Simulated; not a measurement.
A starting guess for TiS$_{2}$:

```
CELL_PARAMETERS angstrom
      0.00000     2.88003     2.88003
      2.88003     0.00000     2.88003
      2.88003     2.88003     0.00000
ATOMIC_POSITIONS crystal
  Ti 0.00000 0.00000 0.00000
  S  0.25000 0.25000 0.25000
  S  0.75000 0.75000 0.75000
```

Task: What pressure does plane-wave PAW PBE find here?

Result: 14.7 GPa.

Task: Cell and atoms are relaxed under the start's symmetry. What changes?

Result: The volume grows by 12.7 % and the energy changes by -85 meV/atom; space group Fm-3m. Structure at the end of this first relaxation, on a coarse k-mesh:
```
CELL_PARAMETERS angstrom
      0.00000     2.99690     2.99690
      2.99690     0.00000     2.99690
      2.99690     2.99690     0.00000
ATOMIC_POSITIONS crystal
  Ti 0.00000 0.00000 0.00000
  S  0.25000 0.25000 0.25000
  S  0.75000 0.75000 0.75000
```

A made-up cell: these elements were put on the sites of a structure type; neither database checked (COD, Materials Project) lists it. It is not the phase usual at ambient conditions (space group No. 164). The PBE relaxation kept the symmetry of its start; whether a distortion lowers the energy is not shown. The run is not spin-polarised.

Potentials: the later of the program's two PAW sets.
